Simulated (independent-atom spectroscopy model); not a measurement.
## X-ray reflectivity of In / ZrN / WO₃ / SrTiO₃

Simulated: specular X-ray reflectivity by Parratt recursion with Névot-Croce roughness and Henke factors; no beam divergence or background; θ is the grazing angle of incidence, not 2θ. Photon energy 8047.8 eV; layers from the top.

```csv
layer,density (g/cm³),thickness (nm),roughness of its top (nm)
In,6.74,36.2,0.67
ZrN,6.76,34.5,0.67
WO₃,6.16,30,0.27
SrTiO₃,5.12,substrate,0.38
```

| θ (°) | log₁₀ R |
| --- | --- |
| 0.06 | -0.02 |
| 0.07 | -0.02 |
| 0.08 | -0.02 |
| 0.09 | -0.02 |
| 0.1 | -0.03 |
| 0.11 | -0.03 |
| 0.12 | -0.03 |
| 0.13 | -0.04 |
| 0.14 | -0.04 |
| 0.15 | -0.04 |
| 0.16 | -0.05 |
| 0.17 | -0.05 |
| 0.18 | -0.05 |
| 0.19 | -0.06 |
| 0.2 | -0.06 |
| 0.21 | -0.07 |
| 0.22 | -0.07 |
| 0.23 | -0.08 |
| 0.24 | -0.08 |
| 0.25 | -0.09 |
| 0.26 | -0.10 |
| 0.27 | -0.11 |
| 0.28 | -0.12 |
| 0.29 | -0.13 |
| 0.3 | -0.15 |
| 0.31 | -0.17 |
| 0.32 | -0.20 |
| 0.33 | -0.24 |
| 0.34 | -0.31 |
| 0.35 | -0.41 |
| 0.36 | -0.52 |
| 0.37 | -0.66 |
| 0.38 | -0.78 |
| 0.39 | -0.90 |
| 0.4 | -0.99 |
| 0.41 | -1.01 |
| 0.42 | -1.09 |
| 0.43 | -1.25 |
| 0.44 | -1.30 |
| 0.45 | -1.32 |

The reflectivity stays below one half from 0.34° on. Away from its ends the grid shows no minima deeper than 0.02 in log₁₀ R, and log₁₀ R is -1.3 at 0.45°.
